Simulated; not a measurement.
The relaxed structure here is a generated cell of ZrS2: the first start was made by placing the elements on the sites of a structure type, and the end was not matched to a known phase here, so it may be hypothetical. Known forms of ZrS2 include space group No. 164.

The end point of a relaxation of ZrS2. Space group I4/mmm (No. 139). Computed with PBEsol (plane waves to 420 eV, PAW, scalar-relativistic).

```xyz
3
Lattice="-1.6904 1.6904 4.1919 1.6904 -1.6904 4.1919 1.6904 1.6904 -4.1919" Properties=species:S:1:pos:R:3 pbc="T T T"
S      0.0000     0.0000     1.3169
S      0.0000     0.0000     7.0669
Zr     0.0000     0.0000     4.1919
```

For ZrS2, the volume per atom is 15.97 Å³, the density is 5.38 g/cm³ and the band gap is no gap (metallic). The density of states at the Fermi level comes out as about 0.27 states/eV/atom (0.05 eV Fermi–Dirac broadening, 19×19×19 k-mesh) and the shortest distances is S–S 2.63 Å; S–Zr 2.73 Å; Zr–Zr 3.38 Å. The k-mesh is 19×19×19.

Band energies at high-symmetry points (eV from the Fermi level; labels of this space group; no spin-orbit coupling), from −5 eV up to 1.9 eV:

```json
[
 {"point": "Γ", "energies": "-3.70 -3.70 -1.71 -0.88 -0.88 -0.40"},
 {"point": "X", "energies": "-3.44 -2.97 -0.86"},
 {"point": "P", "energies": "-3.17 -3.17 -2.01"},
 {"point": "N", "energies": "-3.58 -2.25 -1.44 -1.09 1.24 1.45"},
 {"point": "M", "energies": "-3.41 -3.32 -3.32 -2.08 -1.16 -0.98 -0.98 0.16"},
 {"point": "S", "energies": "-3.93 -3.65 -3.31 -0.66 0.01 1.28 1.46"},
 {"point": "S0", "energies": "-3.93 -3.65 -3.31 -0.66 0.01 1.28 1.46"},
 {"point": "R", "energies": "-3.32 -3.27 -1.05"}
]
```

No spin polarisation in the result.

The run could not lose the symmetry of its start: the end is stationary, and may be a saddle point rather than a minimum.
